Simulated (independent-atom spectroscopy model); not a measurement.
# X-ray reflectivity of TiN / InP

Calculated: specular X-ray reflectivity by Parratt recursion with Névot-Croce roughness and Henke factors; no beam divergence or background; θ is the grazing angle of incidence, not 2θ. Photon energy 8047.8 eV; layers from the top.

```
layer  density (g/cm³)  thickness (nm)  roughness of its top (nm)
  TiN              4.8            26.7                       0.15
  InP             4.81       substrate                       0.67
```

(θ (°), log₁₀ R): (0.090, -0.02), (0.130, -0.03), (0.170, -0.04), (0.210, -0.05), (0.250, -0.08), (0.290, -0.15), (0.330, -0.64), (0.370, -1.07), (0.410, -1.34), (0.450, -1.65), (0.490, -1.77), (0.530, -1.94), (0.570, -2.17), (0.610, -2.27), (0.650, -2.35), (0.690, -2.52), (0.730, -2.66), (0.770, -2.71), (0.810, -2.79), (0.850, -2.93), (0.890, -3.03), (0.930, -3.06), (0.970, -3.13), (1.010, -3.26), (1.050, -3.33), (1.090, -3.36), (1.130, -3.42), (1.170, -3.53), (1.210, -3.59), (1.250, -3.61), (1.290, -3.67), (1.330, -3.76), (1.370, -3.82), (1.410, -3.84), (1.450, -3.89), (1.490, -3.97), (1.530, -4.02), (1.570, -4.04), (1.610, -4.09), (1.650, -4.16)

The reflectivity stays below one half from 0.33° on. Away from its ends the grid shows no minima deeper than 0.02 in log₁₀ R, and log₁₀ R is -4.2 at 1.65°.
